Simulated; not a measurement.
ZnS (zinc blende, F-43m) at seven volumes, HSE06 (plane waves, PAW), scaled uniformly. One row is withheld.

```csv
V (Å³/atom),P (GPa),gap on the k-mesh (eV)
18.159,8.68,3.73
18.757,5.31,3.57
19.356,2.45,3.42
19.955,0.00,3.28
20.553,-2.08,3.14
21.152,?,?
21.751,-5.37,2.87
```

Problem. Fit the shown pressures and predict the withheld one.

Solution. P = (3/2)B₀(x^(7/2) − x^(5/2))[1 + (3/4)(B′ − 4)(x − 1)] with x = (V₀/V)^(2/3). Least squares on the six rows gives V₀ = 19.955 Å³/atom, B₀ = 75.0 GPa, B′ = 4.31. At V = 21.152, x = 0.9619 and P = -3.85 GPa. The run itself gave -3.85 GPa.

Problem. Do the same for the gap.

Solution. A parabola in y = ln(V/V₀) gives E_g ≈ 3.28 - 4.7y eV, plus a small positive y² term that hardly matters over this range; at y = 0.0583 the unrounded fit gives 3.00 eV. The run gave 3.00 eV.

The cell was relaxed with HSE06 under the symmetry of its start.

Potentials: the earlier of the program's two PAW sets. The files were generated under PBE; for other functionals the program regenerates the frozen cores, and for LDA and PBEsol the local potential too.
